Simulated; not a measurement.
Ag2S:
```xyz
3
Lattice="0.0000 3.0450 3.0450 3.0450 0.0000 3.0450 3.0450 3.0450 0.0000" Properties=species:S:1:pos:R:3 pbc="T T T"
Ag     4.5675     4.5675     4.5675
Ag     1.5225     1.5225     1.5225
S      0.0000     0.0000     0.0000
```

Relaxed with PBEsol. Special points in fractions of this cell's reciprocal vectors: Γ (0.000, 0.000, 0.000); X (0.500, 0.000, 0.500); U (0.625, 0.250, 0.625); K (0.375, 0.375, 0.750); L (0.500, 0.500, 0.500); W (0.500, 0.250, 0.750).

Q: List the band energies nearest the Fermi level at these points for the unnamed program at the PBEsol with spin–orbit coupling level (PAW).

A: In eV from the Fermi level; about four levels below and three above (degenerate sets whole), none deeper than 8.9 eV; points with the same levels are listed once.

```json
[
 {"k": "Γ", "below": "-0.02 -0.02 -0.02 -0.02", "above": "0.02 0.02 3.84 3.84"},
 {"k": "X", "below": "-2.47 -2.47 -2.12 -2.12", "above": "2.13 2.13 2.84 2.84"},
 {"k": "U", "below": "-2.12 -2.12 -1.66 -1.66", "above": "2.48 2.48 4.30 4.30"},
 {"k": "L", "below": "-0.61 -0.61 -0.43 -0.43", "above": "0.55 0.55 4.99 4.99"},
 {"k": "W", "below": "-2.20 -2.20 -2.04 -2.04", "above": "4.36 4.36 4.49 4.49"}
]
```

Space group Fm-3m (anti-fluorite). The workflow started from a Materials Project entry (that database holds measured and hypothetical structures alike); the Crystallography Open Database copy checked does not list it. COD files the formula under space group No. 4, 14. Its standing as an ambient phase is unchecked. The cell was relaxed with PBEsol under the symmetry of its start; whether a distortion lowers the energy is not shown. The run is not spin-polarised. The bands don't overlap at these points: a gap of about 0.05 eV is left at Γ. With levels this close at Γ, another functional may change their order as well as the gap, so the usual rule that semilocal functionals underestimate gaps can't be relied on here.

Potentials: the later of the program's two PAW sets.
